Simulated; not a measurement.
GaNi3C (anti-perovskite, space group No. 221) at seven volumes, PBE (plane waves, PAW), scaled uniformly. One row is withheld.

```json
[
 {"V (Å³/atom)": "9.857", "P (GPa)": "23.13"},
 {"V (Å³/atom)": "10.182", "P (GPa)": "14.09"},
 {"V (Å³/atom)": "10.507", "P (GPa)": "6.45"},
 {"V (Å³/atom)": "10.832", "P (GPa)": "0.00"},
 {"V (Å³/atom)": "11.157", "P (GPa)": "-5.44"},
 {"V (Å³/atom)": "11.482", "P (GPa)": "?"},
 {"V (Å³/atom)": "11.807", "P (GPa)": "-13.91"}
]
```

Problem. Fit the shown pressures and predict the withheld one.

Solution. Third-order Birch–Murnaghan: P = (3/2)B₀(x^(7/2) − x^(5/2))[1 + (3/4)(B′ − 4)(x − 1)] with x = (V₀/V)^(2/3). Least squares on the six rows gives V₀ = 10.832 Å³/atom, B₀ = 197.0 GPa, B′ = 4.63. At V = 11.482, x = 0.9619 and P = -10.03 GPa. The run itself gave -10.04 GPa.

Space group Pm-3m (anti-perovskite). A made-up cell: these elements were put on the sites of a structure type; the Crystallography Open Database copy checked does not list it. Its standing as an ambient phase is unchecked. The PBE relaxation kept the symmetry of its start; whether a distortion lowers the energy is not shown. The workflow began spin-polarised and lost its moments.

Potentials: the earlier of the program's two PAW sets.
